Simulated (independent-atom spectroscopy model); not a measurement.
Simulated: angle-resolved photoelectron peak ratio of a uniform film on a substrate, with effective attenuation lengths from TPP-2M inelastic mean free paths (nominal band gaps) corrected for elastic scattering by the single-scattering albedo, Dirac-Hartree-Slater cross sections, magic-angle geometry in the dipole approximation. Angles are from the surface normal. Film TaN (13.31 g/cm³) on Si (2.33 g/cm³), photon energy 9251.7 eV, peaks Ta 3p3/2 (film) and Si 1s (substrate).

Attenuation lengths: 6.35 nm for the film peak in the film, 6.64 nm for the substrate peak in the film and 12.1 nm in the substrate.

Q: The model is R = R∞·[1 − exp(−d/(L_f cos θ))]/exp(−d/(L_s cos θ)), with L_f and L_s the lengths of the film and substrate peaks in the film, and R∞ = 2.001 the ratio of the two bulk signals. How thick is the film?

```
emission angle (°)  film/substrate ratio
                 0                  33.3
                10                  34.8
                20                  40.3
                30                  52.8
                40                  82.2
                45                   113
                50                   170
                55                   292
```

A: d = 19 nm. At normal emission 1 − exp(−d/L_f) = 0.950 and exp(−d/L_s) = 0.0572, which gives R ≈ 33.3.
